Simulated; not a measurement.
Re:
```xyz
1
Lattice="2.5741 0.0000 0.0000 -1.2870 2.2292 0.0000 0.0000 0.0000 26.0000" Properties=species:S:1:pos:R:3 pbc="T T F"
Re     0.0000     0.0000    13.0000
```
The layer is periodic in x and y and isolated along z.

Relaxed with PBE. Special points in fractions of this cell's reciprocal vectors: Γ (0.000, 0.000, 0.000); M (0.500, 0.000, 0.000); K (0.333, 0.333, 0.000).

### Question
List the band energies nearest the Fermi level at these points for DFT-PBE with spin–orbit coupling with PAW potentials.

### Answer
In eV from the Fermi level; about four levels below and three above (degenerate sets whole), none deeper than 8.9 eV; … stands for higher levels left out; points with the same levels are listed once.

| k | below | above |
|---|---|---|
| Γ | -1.60 -1.60 -0.79 -0.79 | 0.43 0.43 2.83 2.83 |
| M | -6.03 -6.03 -3.71 -3.71 | 0.48 0.48 1.72 1.72 |
| K | -1.94 -1.94 -1.48 -1.48 | 0.96 0.96 … |

Space group P6/mmm (flat triangular-type). The layer was typed in or built on a layer type; whether it exists free-standing was not checked. It is flat by the symmetry kept. The PBE relaxation kept the symmetry of its start; whether a distortion lowers the energy is not shown. The workflow began spin-polarised and lost its moments. The bands are those of the non-magnetic state. The cell computed holds one atom, so no antiferromagnetic order was within reach.

Potentials: the later of the program's two PAW sets.
